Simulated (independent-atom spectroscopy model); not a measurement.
## Yb₂CoTe₂S₂O₁₄: ion backscattering

Material: Yb₂CoTe₂S₂O₁₄, density 5.303 g/cm³ (from a DFT-relaxed cell). Calculated for a thin film: kinematic factor at the mean atomic weight, Rutherford cross section in the laboratory frame with L'Ecuyer screening, area = atoms × cross section. Energy loss, isotope splitting and nuclear resonances are left out, resolution is ideal, and atoms about as light as the ion give no peak.

Conditions: 2.3 MeV ⁴He ions, scattering angle 160°.

| energy (keV) | assignment | relative intensity | kinematic factor | cross section (b/sr) |
| --- | --- | --- | --- | --- |
| 853 | O | 8.2 | 0.3708 | 0.0590 |
| 1413 | S | 5.1 | 0.6145 | 0.258 |
| 1767 | Co | 7.4 | 0.7681 | 0.750 |
| 2036 | Te | 55.4 | 0.8854 | 2.79 |
| 2103 | Yb | 100.0 | 0.9142 | 5.04 |
